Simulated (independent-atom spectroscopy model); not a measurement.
X-ray reflectivity of Be / Pt / SrTiO₃

Simulated: specular X-ray reflectivity by Parratt recursion with Névot-Croce roughness and Henke factors; no beam divergence or background; θ is the grazing angle of incidence, not 2θ. Photon energy 17479.3 eV; layers from the top.

| layer | density (g/cm³) | thickness (nm) | roughness of its top (nm) |
| --- | --- | --- | --- |
| Be | 1.74 | 49.4 | 0.69 |
| Pt | 19.93 | 7.04 | 0.61 |
| SrTiO₃ | 5.12 | substrate | 0.21 |

```
θ (°)  log₁₀ R
 0.06     0.00
 0.07     0.00
 0.08     0.00
 0.09    -0.03
  0.1    -0.02
 0.11    -0.04
 0.12    -0.04
 0.13    -0.04
 0.14    -0.07
 0.15    -0.07
 0.16    -0.07
 0.17    -0.10
 0.18    -0.12
 0.19    -0.12
  0.2    -0.14
 0.21    -0.18
 0.22    -0.20
 0.23    -0.21
 0.24    -0.27
 0.25    -0.32
 0.26    -0.35
 0.27    -0.41
 0.28    -0.51
 0.29    -0.58
  0.3    -0.65
 0.31    -0.79
 0.32    -0.97
 0.33    -1.08
 0.34    -1.25
 0.35    -1.54
 0.36    -1.84
 0.37    -2.07
 0.38    -2.46
 0.39    -2.99
  0.4    -3.05
 0.41    -2.68
 0.42    -2.29
 0.43    -2.13
 0.44    -2.11
 0.45    -2.05
 0.46    -1.94
 0.47    -1.93
 0.48    -1.99
 0.49    -1.99
  0.5    -1.98
 0.51    -2.04
 0.52    -2.14
 0.53    -2.18
 0.54    -2.23
 0.55    -2.37
```

The reflectivity stays below one half from 0.25° on. Away from its ends the grid shows 1 minimum deeper than 0.02 in log₁₀ R, and log₁₀ R is -2.4 at 0.55°. Above the critical angle this step would barely resolve the fastest fringes.
